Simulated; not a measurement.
Each is relaxed and computed with an electronic-structure code at the PBEsol level (PAW). Which is the only metal?
(A) CaO, CsCl type
(B) AlP, P6_422 (Al on 3c, P on 3d)
(C) MoP, CsCl type
(D) MgO, CsCl type

C, MoP, CsCl type. MoP: metal; MgO: gap 2.47 eV (indirect); CaO: gap 2.69 eV (indirect); AlP: gap 0.84 eV (indirect). Constructed cells (a structure type filled with these elements, in neither database checked): MoP, CsCl type. Typed or built starts, not in the databases checked: AlP, P6_422 (Al on 3c, P on 3d). Not the usual ambient phase: MgO, CsCl type; CaO, CsCl type; AlP, P6_422 (Al on 3c, P on 3d). Unstable at this level: MgO, CsCl type; CaO, CsCl type. All cells were relaxed under the symmetry of their starts (and spin orders); stability against distortions was not tested throughout. Rows with no word on spin ran without spin polarisation. Spin–orbit coupling is left out wherever it is not named.

Potentials: the earlier of the program's two PAW sets. The files were generated under PBE; for other functionals the program regenerates the frozen cores, and for LDA and PBEsol the local potential too.
